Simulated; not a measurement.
AlAs:
```xyz
2
Lattice="0.0000 2.8642 2.8642 2.8642 0.0000 2.8642 2.8642 2.8642 0.0000" Properties=species:S:1:pos:R:3 pbc="T T T"
As     4.2963     4.2963     4.2963
Al     0.0000     0.0000     0.0000
```

Relaxed with PBE.

Q: Give charges and volumes of the independent atoms from Bader basins, PBE (plane waves, PAW).

A: 

```
atom  Bader charge (e)  Bader volume (Å³)
----  ----------------  -----------------
As1              -1.95               38.5
Al2              +1.95                8.5
```

Space group F-43m (zinc blende). The cell was relaxed with PBE under the symmetry of its start; phonons on a q-mesh show no instability.

Potentials: the later of the program's two PAW sets.
